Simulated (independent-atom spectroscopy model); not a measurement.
Simulated survey. Each area is atoms × Dirac-Hartree-Slater cross section × dipole angular factor (unpolarised light) × TPP-2M mean free path, with flat transmission and tabulated elemental binding energies, so there are no chemical shifts. The TPP-2M gap parameter is set to 0, which shortens the paths if the solid is an insulator. At this photon energy non-dipole terms are ignored and TPP-2M is extrapolated. Listed are full shells bound by more than 14 eV, with kinetic energy above 150 eV and area above 1 % of the strongest (a doublet is listed only if both partners pass the cuts on binding and kinetic energy, and then whole if its stronger partner passes 1 %); Auger lines and the 2s levels of N, O and F are left out, and shallow levels are bands in real solids. Conditions: photon energy 2984.3 eV, 45° between source and analyser; density 3.119 g/cm³.

**Question.** Every element of the compound shows at least one peak. Which elements are present, and in what ratio?

| binding energy (eV) | relative intensity |
| --- | --- |
| 32.1 | 9.2 |
| 33.3 | 6.5 |
| 63.5 | 2.2 |
| 95.6 | 23.5 |
| 153.2 | 7.5 |
| 528.2 | 60.9 |
| 537.5 | 42.5 |
| 685.4 | 100.0 |
| 766.4 | 68.4 |
| 812.7 | 35.6 |
| 940.0 | 26.1 |
| 1070.8 | 30.6 |

In this model the signal per atom, relative to the largest, is 1.00 for the peak at 766.4, 0.448 for the peak at 1070.8, 0.244 for the peak at 685.4.

**Answer.** NaSbF₆. Assignments: 32.1 Sb 4d5/2, 33.3 Sb 4d3/2, 63.5 Na 2s, 95.6 Sb 4p, 153.2 Sb 4s, 528.2 Sb 3d5/2, 537.5 Sb 3d3/2, 685.4 F 1s, 766.4 Sb 3p3/2, 812.7 Sb 3p1/2, 940.0 Sb 3s, 1070.8 Na 1s. Intensity over signal per atom gives Sb 68.4/1.00 ≈ 68, Na 30.6/0.448 ≈ 68, F 100.0/0.244 ≈ 410, in the ratio 1 : 1 : 6.
